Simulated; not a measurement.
How much do the gradients of Bi2S3 depend on the method?

Cell: a structure deposited in the COD (listed for 1.0 GPa), ions relaxed with PBE at fixed cell.

Space group Pnma (No. 62); a = 11.1360, b = 3.9574, c = 11.0350 Å.

| site | Wyckoff | site symmetry | x | y | z |
| --- | --- | --- | --- | --- | --- |
| Bi1 | 4c | .m. | 0.0067 | 0.2500 | 0.6753 |
| Bi5 | 4c | .m. | 0.3338 | 0.2500 | 0.4686 |
| S9 | 4c | .m. | 0.0503 | 0.2500 | 0.1297 |
| S13 | 4c | .m. | 0.3771 | 0.2500 | 0.0566 |
| S17 | 4c | .m. | 0.2185 | 0.2500 | 0.8049 |

One atom of each set is listed.

First run. Level of theory: DFT, PBE, plane waves and PAW, scalar-relativistic, 420 eV cutoff, Γ-centred 3×7×3 k-points, Fermi–Dirac smearing 0.02 eV.

```json
{"site": "Bi1", "V_zz (10²¹ V/m²)": "4.26", "η": "0.75"}
{"site": "Bi5", "V_zz (10²¹ V/m²)": "-16.23", "η": "0.10"}
{"site": "S9", "V_zz (10²¹ V/m²)": "-3.55", "η": "0.88"}
{"site": "S13", "V_zz (10²¹ V/m²)": "-7.79", "η": "0.05"}
{"site": "S17", "V_zz (10²¹ V/m²)": "-1.95", "η": "0.08"}
```

Second run. The same atoms and settings, except that the functional is r2SCAN and the cutoff is 500 eV.

**Question.** Given the first result, estimate the second.

**Answer.** 

```tsv
site	V_zz	η	change of V_zz
Bi1	5.12	0.69	+0.86
Bi5	-18.55	0.09	-2.32
S9	-3.66	1.00	-0.11
S13	-7.85	0.07	-0.06
S17	-2.12	0.25	-0.17
```

The largest change of V_zz is on Bi5, from -16.23 to -18.55. In per cent, |V_zz| changes by +14 to +20 on Bi, +1 to +9 on S (all sites that start above 0.5). Where |V_zz| stays above 0.1, η moves most on S17, from 0.08 to 0.25.

Spin–orbit coupling is left out, which by the program's warning shifts gradients at and beside heavy atoms such as Bi by some per cent, and by up to a factor of two.

Cost: of two timed runs behind this (inputs of 20 atoms), the shorter needed 1.8 min of wall time and the longer 3.8 min, on 2 threads of Arm Neoverse V1. Launch command: `dft run input.yaml --threads 2 --pin off --max-ram 5120MiB --backend cpu --events-out ev --progress --plain --runs-dir out`. The hosts were shared, and the program was a development build.
